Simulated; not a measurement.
AgI:
```
AgI
1.0
    4.47283     0.00000     0.00000
   -2.23641     3.87358     0.00000
    0.00000     0.00000    14.96926
Ag I
4 4
Direct
  0.00000   0.00000   0.32295
  0.00000   0.00000   0.82295
  0.66667   0.33333   0.42712
  0.33333   0.66667   0.92712
  0.00000   0.00000   0.01449
  0.00000   0.00000   0.51449
  0.66667   0.33333   0.23544
  0.33333   0.66667   0.73544
```

Relaxed with r²SCAN+D4. Special points in fractions of this cell's reciprocal vectors: Γ (0.000, 0.000, 0.000); M (0.500, 0.000, 0.000); K (0.333, 0.333, 0.000); A (0.000, 0.000, 0.500); L (0.500, 0.000, 0.500); H (0.333, 0.333, 0.500).

Problem. List the band energies nearest the valence-band maximum at these points for r²SCAN+D4 (plane waves, PAW).

Solution. In eV from the valence-band maximum; about four levels below and three above (degenerate sets whole), none deeper than 8.9 eV; points with the same levels are listed once.

| k | below | above |
|---|---|---|
| Γ | -0.19 -0.19 -0.13 0.00 0.00 | 1.97 3.26 3.79 |
| M | -1.07 -0.92 -0.50 -0.19 | 3.17 3.45 4.41 |
| K | -1.31 -1.31 -1.01 -0.74 -0.74 | 4.04 4.34 4.34 |
| A | -0.07 -0.07 -0.07 -0.07 | 2.59 2.59 3.89 3.89 |
| L | -1.09 -1.09 -0.33 -0.33 | 3.54 3.54 4.12 4.12 |
| H | -1.26 -1.26 -0.67 -0.67 | 4.07 4.07 4.40 4.40 |

Space group P6_3mc. The first step of the workflow began from a Materials Project structure, measured or hypothetical. Its sites differ from those of the usual phase in this space group: another stacking or structure type. Symmetry was held in the r²SCAN+D4 relaxation; its stability against distortions is not shown here. No spin polarisation was allowed. Spin–orbit coupling is left out wherever it is not named.

Potentials: the later of the program's two PAW sets.
